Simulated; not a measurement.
A relaxed structure of C. Level of theory: PBEsol (plane waves to 420 eV, PAW, scalar-relativistic).

```xyz
4
Lattice="2.4987 0.0000 0.0000 -1.2494 2.1640 0.0000 0.0000 0.0000 4.1606" Properties=species:S:1:pos:R:3 pbc="T T T"
C      0.0000     1.4426     0.2613
C      1.2494     0.7213     2.3416
C      1.2494     0.7213     3.8993
C      0.0000     1.4426     1.8190
```

Task: Find the space group and the Wyckoff positions (tolerance 0.01 Å).

Result: Space group P6₃/mmc (No. 194); a = b = 2.499 Å, c = 4.161 Å, α = β = 90.00°, γ = 120.00°

| atom | site | symmetry | x | y | z |
|---|---|---|---|---|---|
| C | 4f | 3m. | 0.3333 | 0.6667 | 0.0628 |

This is the AFLOW prototype A_hP4_194_f (as in C).

Task: Give the shortest distances between elements (the closest pairs, up to four, under 3.6 Å).

Result: C–C 1.53 Å.

The volume per atom is 5.62 Å³. The density is 3.55 g/cm³, the band gap is 3.06 eV, indirect (valence top at Γ, conduction bottom at K) (no spin-orbit coupling) and the smallest direct gap comes out as 4.93 eV at Γ.

No spin polarisation in the result.

The run could not lose the symmetry of its start; a randomly shaken copy of 8 atoms returns to this structure.
